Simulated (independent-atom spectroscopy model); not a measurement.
**X-ray reflectivity of GaAs / In₂O₃ / Ag / InP**

Model calculation of the specular X-ray reflectivity by Parratt recursion with Névot-Croce roughness and Henke factors; no beam divergence or background; θ is the grazing angle of incidence, not 2θ. Photon energy 8047.8 eV; layers from the top.

| layer | density (g/cm³) | thickness (nm) | roughness of its top (nm) |
| --- | --- | --- | --- |
| GaAs | 4.82 | 4.91 | 0.83 |
| In₂O₃ | 6.93 | 12.2 | 0.37 |
| Ag | 10.25 | 2.3 | 0.45 |
| InP | 4.81 | substrate | 0.33 |

(θ (°), log₁₀ R): (0.100, -0.01), (0.150, -0.02), (0.200, -0.03), (0.250, -0.04), (0.300, -0.08), (0.350, -0.24), (0.400, -1.13), (0.450, -1.70), (0.500, -1.54), (0.550, -2.07), (0.600, -1.96), (0.650, -1.94), (0.700, -2.42), (0.750, -2.90), (0.800, -2.28), (0.850, -2.16), (0.900, -2.41), (0.950, -3.17), (1.000, -3.33), (1.050, -2.78), (1.100, -2.73), (1.150, -2.98), (1.200, -3.47), (1.250, -3.70), (1.300, -3.57), (1.350, -3.59), (1.400, -3.70), (1.450, -3.77), (1.500, -3.88), (1.550, -4.20), (1.600, -4.83), (1.650, -4.64), (1.700, -4.29), (1.750, -4.29), (1.800, -4.63), (1.850, -5.72), (1.900, -5.46), (1.950, -4.85), (2.000, -4.79), (2.050, -5.02), (2.100, -5.59), (2.150, -5.84), (2.200, -5.28), (2.250, -5.03), (2.300, -4.98), (2.350, -5.12), (2.400, -5.42), (2.450, -5.65), (2.500, -5.40), (2.550, -5.18)

The reflectivity stays below one half from 0.4° on. Away from its ends the grid shows 9 minima deeper than 0.02 in log₁₀ R, and log₁₀ R is -5.2 at 2.55°.
